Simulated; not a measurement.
## Formation energy of wurtzite-structured ThTe

The computed numbers are results of LDA, scalar-relativistic (no spin polarisation) in a plane-wave PAW code at 420 eV, Γ-centred 10×10×4 mesh, 0.05 eV Gaussian smearing. The datasets are the program's generated set soft_2.

The start was a prototype's sites filled with these elements. The Crystallography Open Database lists the compound in space group Pm-3m, so this is a trial structure.

The structure is hexagonal, space group P6_3mc (No. 186). The conventional cell has a = 3.838 Å, b = 3.838 Å, c = 10.458 Å, α = 90.00°, β = 90.00°, γ = 120.00°. Around Th (site symmetry 3m) lie 4 Te at 3.05 to 3.11 Å. Around Te (site symmetry 3m) lie 4 Th at 3.05 to 3.11 Å. (Shells end 15 % past the nearest neighbour.)

The elements were computed in their standard states with the same datasets, cutoff and functional (metals past bismuth relaxed, though not below 94.5 % of their measured volumes, the rest of the way estimated from pressure and bulk modulus). Absolute energies hang on the potentials; compare differences alone.

Energy of the relaxed cell (4 atoms, smearing extrapolated to zero): -39401.361 eV. Elements, in eV/atom: Th -12872.385, Te -6827.198.

**Question.** What is the formation energy?

**Answer.** [-39401.361 − (2 × -12872.385 + 2 × -6827.198)] / 4 = -0.55 eV/atom, or -53 kJ per mole of atoms.

The value is for 0 K, without zero-point energy. A negative value shows stability against the elements alone, not against other compounds or structures.

A formal count (Th⁴⁺, Te²⁻) leaves 2 electrons a formula unit beyond the anions' closed shells. They go into the bands above the anion p states, which fits the metal found.

For elements this heavy, spin–orbit coupling would shift levels and gaps; it isn't included here.

Wall times with 4 atoms in the input, where recorded: LDA fixed-volume relaxation (4 runs), 38 to 56 s each; LDA single point, 59 s. They ran on 4 threads of Arm Neoverse N1. Launch command: `dft run input.yaml --threads 4 --pin off --max-ram 4096MiB --backend cpu --events-out ev --progress --plain --runs-dir out`. Each time covers all that its run computed. The hosts were shared with other jobs. The program was a development build.
